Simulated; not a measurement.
# A trial form of TaAlO₃

Computed with DFT PBE+D3(BJ), scalar-relativistic, plane waves, PAW. Cutoff 420 eV, Gaussian smearing, Γ-centred meshes. Cell and atoms relax first on a coarse mesh and then on a finer one. In between, the cell is made exact in the group found at 0.06 Å. In metals the finer mesh still leaves noise of several meV/atom or more. The steps can't lower the symmetry of their start. No spin polarisation in the relaxation; trial moments died out in a coarse test.

Recipe of this trial structure of TaAlO₃: close-packed anion layers stacked ABB, with sites between them filled layer by layer (P3m1, No. 156) (elements of the layers in order: O O O). The dimensions are guesses.

Space group P3m1 (No. 156). a = 2.787 Å, b = 2.787 Å, c = 7.252 Å, α = 90.00°, β = 90.00°, γ = 120.00°
| atom | site | symmetry | x | y | z |
| --- | --- | --- | --- | --- | --- |
| Ta | 1a | 3m. | 0.0000 | 0.0000 | 0.1945 |
| Al | 1b | 3m. | 0.3333 | 0.6667 | 0.5374 |
| O | 1b | 3m. | 0.3333 | 0.6667 | 0.0000 |
| O | 1c | 3m. | 0.6667 | 0.3333 | 0.3890 |
| O | 1c | 3m. | 0.6667 | 0.3333 | 0.6858 |

Energies over the elements count from the elements' standard structures at the same level (O₂ as a molecule), with no fitted energy shifts.

Task: Which structure results?

Result: The symmetry stays P3m1 (No. 156). The volume per atom grows by 11.7 %, from 9.8 to 10.9 Å³. The shortest distance goes from 1.94 Å (Al–O) to 1.80 Å (Al–O). The energy falls by about 0.53 eV/atom (the start's value is from the coarse mesh). Conventional cell: a = 2.898 Å, c = 7.490 Å. Ta is surrounded by 3 O at 2.07 Å, 3 O at 2.25 Å and 6 Ta at 2.90 Å; Al is surrounded by 3 O at 1.80 Å and 3 O at 2.42 Å; O on its first site is surrounded by 3 Ta at 2.07 Å; O on its second site is surrounded by 3 Ta at 2.25 Å, 1 O at 2.41 Å and 3 Al at 2.42 Å; O on its third site has 3 Al at 1.80 Å and 1 O at 2.41 Å.

```yaml
crystal:
  lattice:
    - [2.89813, 0.00000, 0.00000]
    - [-1.44906, 2.50985, 0.00000]
    - [0.00000, 0.00000, 7.48967]
  atoms:
    - { symbol: Ta, position: [0.66667, 0.33333, 0.16284] }
    - { symbol: Al, position: [0.00000, 0.00000, 0.59659] }
    - { symbol: O, position: [0.00000, 0.00000, 0.99930] }
    - { symbol: O, position: [0.33333, 0.66667, 0.36301] }
    - { symbol: O, position: [0.33333, 0.66667, 0.68491] }
```

Task: How does it come out in energy, and is it a metal?

Result: The energy over the elements is −2.11 eV/atom and the gap on the 12×12×6 mesh of the 5-atom cell is 0 eV (a metal).

The last run used Gaussian smearing of 0.10 eV. These runs have no spin–orbit coupling, which can matter for Ta. A structure relaxed within its symmetry needn't be a true minimum. Another cell of TaAlO3 relaxed alike, in Cm, lies 0.46 eV/atom lower, so this cell isn't the stable form at this level.

Wall time of the runs, where recorded: PBE+D3(BJ) single point (3 runs, 5 atoms), 2.7 to 15 s each; PBE+D3(BJ) cell relaxation (3 runs, 5 to 10 atoms), 40 s to 9.2 min each. They ran on one thread of Arm Neoverse V2. Launch command: `dft run input.yaml --threads 1 --pin off --max-ram 2560MiB --backend cpu --events-out ev --progress --plain --runs-dir out`. This isn't a like-for-like benchmark. The hosts were shared with other jobs. The program was a development build.
